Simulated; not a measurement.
# SrPt₂: reading a single point

```xyz
6
Lattice="0.0000 3.8358 3.8358 3.8358 0.0000 3.8358 3.8358 3.8358 0.0000" Properties=species:S:1:pos:R:3 pbc="T T T"
Pt    4.7948    4.7948    4.7948
Pt    4.7948    2.8769    2.8769
Pt    2.8769    2.8769    4.7948
Pt    2.8769    4.7948    2.8769
Sr    0.0000    0.0000    0.0000
Sr    1.9179    1.9179    1.9179
```

Method: r2SCAN, no spin polarisation; PAW, plane waves to 500 eV, 8×8×8 Γ-centred mesh, fermi-dirac occupations (width 0.1 eV), atoms fixed.

- Stress: The pressure is 8.6 GPa (compression positive), so with the atoms held at these fractions the cell would first expand.
- Forces: The forces vanish by the symmetry of the sites.
- Electronic structure: It is a metal, with about 3.6 states/eV a cell as the mean within 0.25 eV of the Fermi level, mostly Pt d (55 %) and Sr s (17 %).
- Charges: Bader charges in e: Sr +1.36, Pt -0.68. In the mean Sr gives up most and Pt takes most.
- Formation energy: -0.92 eV an atom against the elements' usual phases (free molecules for gases, crystals otherwise, with no correction for O₂ or N₂), so it is bound against them; other compounds may still compete. Relaxing would lower it.

Origin: a known structure type with other elements, at an estimated volume, so it need not be a known compound.

Time and hardware: the run behind this (6 atoms in its input) took 60 s on one thread (processor not recorded). The program was a development build.
